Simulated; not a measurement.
Input:

Input:
```yaml
crystal:
  lattice:
    - [4.0560532961, 0.0, 0.0]
    - [0.0, 4.0560532961, 0.0]
    - [0.0, 0.0, 5.5975713342]
  atoms:
    - { symbol: Pb, position: [0.5, 0.0, 0.2127163018] }
    - { symbol: Pb, position: [0.0, 0.5, 0.7872836982] }
    - { symbol: O, position: [0.0, 0.0, 0.0] }
    - { symbol: O, position: [0.5, 0.5, 0.0] }
kpoints:
  mp_grid: { grid: [7, 7, 5] }
  band_path:
    path:
      - [[0.0, 0.0, 0.0], [0.0, 0.5, 0.0], [0.5, 0.5, 0.0], [0.0, 0.0, 0.0], [0.0, 0.0, 0.5], [0.0, 0.5, 0.5], [0.5, 0.5, 0.5], [0.0, 0.0, 0.5]]  # Γ-X-M-Γ-Z-R-A-Z
      - [[0.0, 0.5, 0.0], [0.0, 0.5, 0.5]]  # X-R
      - [[0.5, 0.5, 0.0], [0.5, 0.5, 0.5]]  # M-A
      - [VBM, CBM]
    npoints: 12
basis: { xc_grid: 2 }
hamiltonian:
  xc: pbe
  pseudopotentials: { kind: paw }
scf:
  n_extra_bands: 8
  convergence: { dr2_threshold: 0.0000000001 }
  occupations: { method: fixed }
checkpoint: { write: static.run }
output:
  forces: true
  stress: true
  eigenvalues: true
  cutoff_correction: 700 eV
  dos:
    e_range: [-15.0, 12.0]
    de: 0.05
    nscf_kmesh: { grid: [10, 10, 8] }
    projected: { site_lists: { cell: [O, Pb] } }
```

Output (shortened):

```
Pseudopotential: Pb, paw, valence charge 14
Pseudopotential: O, paw, valence charge 6
Functional definition: PBE
Crystal: 4 atoms, lattice volume = 92.089 Å³
Basis set: ecut = 420 eV, 1835 PW (Γ), exchange–correlation on 60×60×80 points (8 copies of the dense FFT grid, shifted against one another)
Bands: 28, of which v1, the nominal top of the filled ones, is band 20 counted from 1 (19 counted from 0)
Symmetry: 16 space group operations
Space group: P4/nmm (ITA 129), of the structure as read, at distance tolerance 4.5e-5 Å
k-points: 30 of 245
SCF iter   1: F=—  HF=-24947.146131 eV  |F-HF|=—  |Δ(HF+E_count)|=         —  Δρ=2.20e-3  dr2=3.89e-3  ethr=1.77e-3  ⟨swp⟩=5.0  Hψ=3056  notcnv=0  defer=175
preconditioner: auto → Resta (q_TF=auto, 2.374 Å⁻¹)
SCF iter   2: F=—  HF=-24947.147263 eV  |F-HF|=—  |Δ(HF+E_count)|=   1.13e-3  Δρ=1.43e-3  dr2=1.01e-3  ethr=9.72e-6  ⟨swp⟩=2.7  Hψ=1774  notcnv=0  defer=180
SCF iter   3: F=—  HF=-24947.147273 eV  |F-HF|=—  |Δ(HF+E_count)|=   1.04e-5  Δρ=6.18e-4  dr2=1.96e-4  ethr=2.54e-6  ⟨swp⟩=2.0  Hψ=1009  notcnv=0  defer=180
SCF iter   4: F=—  HF=-24947.147409 eV  |F-HF|=—  |Δ(HF+E_count)|=   1.35e-4  Δρ=1.58e-4  dr2=1.91e-5  ethr=4.89e-7  ⟨swp⟩=2.0  Hψ=1068  notcnv=0  defer=180
SCF iter   5: F=—  HF=-24947.147371 eV  |F-HF|=—  |Δ(HF+E_count)|=   3.80e-5  Δρ=3.28e-5  dr2=1.51e-6  ethr=4.77e-8  ⟨swp⟩=2.3  Hψ=1138  notcnv=0  defer=178
SCF iter   6: F=—  HF=-24947.147377 eV  |F-HF|=—  |Δ(HF+E_count)|=   5.65e-6  Δρ=1.05e-5  dr2=1.52e-7  ethr=3.77e-9  ⟨swp⟩=2.1  Hψ=1031  notcnv=0  defer=177
SCF iter   7: F=—  HF=-24947.147377 eV  |F-HF|=—  |Δ(HF+E_count)|=   2.64e-7  Δρ=1.78e-6  dr2=4.27e-9  ethr=3.80e-10  ⟨swp⟩=2.4  Hψ=1213  notcnv=0  defer=177
SCF iter   8: F=—  HF=-24947.147377 eV  |F-HF|=—  |Δ(HF+E_count)|=   1.07e-8  Δρ=4.89e-7  dr2=2.34e-10  ethr=1.07e-11  ⟨swp⟩=2.9  Hψ=1386  notcnv=0  defer=177
SCF iter   9: F=-24947.147377 eV  HF=-24947.147377 eV  |F-HF|=3.64e-12  |Δ(HF+E_count)|=  7.68e-10  Δρ=1.25e-7  dr2=1.64e-11  ethr=1.00e-12  ⟨swp⟩=12.2  Hψ=5552  notcnv=0
SCF 1 converged in 9 iterations: F = -24947.147377 eV  dr2 = 1.64e-11
NSCF: frozen V_eff on 40 k-points
NSCF: frozen V_eff on 40 k-points
NSCF: frozen V_eff on 40 k-points
NSCF: frozen V_eff on 32 k-points
NSCF: frozen V_eff on 18 k-points
NSCF: frozen V_eff on 24 k-points
NSCF: frozen V_eff on 16 k-points
NSCF: frozen V_eff on 16 k-points
NSCF: frozen V_eff on 16 k-points
NSCF: frozen V_eff on 7 k-points
NSCF: frozen V_eff on 6 k-points
NSCF: frozen V_eff on 124 k-points
NSCF: frozen V_eff on 105 k-points
SCF converged after 9 iterations
Free energy (F): -24947.147377 eV
Harris-Foulkes:  -24947.147377 eV  (|F-HF|=3.64e-12)
Internal energy: -24947.147377 eV  (E = F + TS)
E sigma→0 (E₀):  -24947.147377 eV
Estimated correction to a cutoff of 700 eV: -0.013807 eV
Fermi energy:    6.668914 eV
--- Per-component energies (eV) ---
  E_band       = -170.010553
  E_kinetic    = 925.049659
  E_local      = -3639.783093  (includes V_loc(G=0)·N_el)
  E_nonlocal   = 797.924370
  E_hartree    = 1470.117743
  E_xc         = -587.799098
  E_vxc        = -451.414207  (∫ρ·V_xc dr)
  E_paw        = -21128.186400  (= ΣΔE_a)
  E_vpaw       = -742.027630  (= ΣTr[D̂ρ^β])
  E_aug_tail   = 0.004886  (compensation charges beyond the density's cutoff)
  E_ewald      = -2784.475444
  E_smearing   =  0.000000  (= −TS)
  E_closure    = 0.000000  (closes the sum)
  Σ components = -24947.147377   (vs F -24947.147377, Δ=0.00e0)
  [band-id]    e_kinetic+e_local+e_nonlocal+2·e_hartree+e_vxc+e_vpaw+e_augmentation_tail = -170.010529   (vs E_band -170.010553, Δ=2.46e-5)
--- Forces (eV/Å), atoms counted from 1 ---
  atom   1  Pb     0.00000000     0.00000000    -0.00675362
  atom   2  Pb     0.00000000     0.00000000     0.00675362
  atom   3  O      0.00000000     0.00000000     0.00000000
  atom   4  O      0.00000000     0.00000000     0.00000000
  max |Σ_I F_I| component: 1.73e-18 eV/Å
--- Stress (GPa, compression-positive) ---
       -0.001774       0.000000       0.000000
        0.000000      -0.001774       0.000000
        0.000000       0.000000      -0.003796
  P = ⅓ Tr σ = -0.0024 GPa (-0.024 kbar)
--- Band table (eV; the first three rows and the last of 30) ---
  k-point 0: bands = ["-11.2342", "-10.8431", "-9.1946", "-9.1946", "-9.1457", "-9.1446", "-9.0723", "-9.0342", "-9.0342", "-9.0209", "-9.0033", "-7.7016", "-0.5140", "0.5875", "2.7999", "2.7999", "5.2040", "5.2222", "5.2222", "6.6689", "8.5827", "11.1604", …
  k-point 1: bands = ["-11.2320", "-10.8418", "-9.1888", "-9.1888", "-9.1473", "-9.1425", "-9.0702", "-9.0408", "-9.0408", "-9.0209", "-9.0053", "-7.7003", "-0.8512", "1.0739", "2.8202", "2.8202", "5.1976", "5.2174", "5.2174", "6.4357", "8.5169", "11.1934", …
  k-point 2: bands = ["-11.2285", "-10.8398", "-9.1781", "-9.1781", "-9.1517", "-9.1371", "-9.0667", "-9.0526", "-9.0526", "-9.0209", "-9.0089", "-7.6983", "-1.1853", "1.6924", "2.8537", "2.8537", "5.1884", "5.2089", "5.2089", "5.9988", "8.4997", "11.0024", …
  k-point 29: bands = ["-10.9684", "-10.9512", "-9.1135", "-9.1049", "-9.0610", "-9.0561", "-9.0413", "-9.0371", "-9.0356", "-9.0321", "-8.2893", "-8.2053", "-1.1565", "-1.0387", "3.1183", "3.4141", "4.8727", "5.0645", "5.6126", "5.8087", "9.8002", "9.9839", …
```

Cost: about 40 core-seconds (a rough figure) on shared cores.

Symmetry was held in the PBE relaxation. The volume lies over 15 % above that of the usual cell of this phase: another minimum, or an error of the functional. A crystal of weakly bound layers computed without a dispersion correction: the cell and the soft elastic constants depend strongly on that. Scalar-relativistic: spin–orbit coupling is off unless named, which matters more the heavier the elements.

Potentials: the later of the program's two PAW sets.

The program is a plane-wave DFT code.
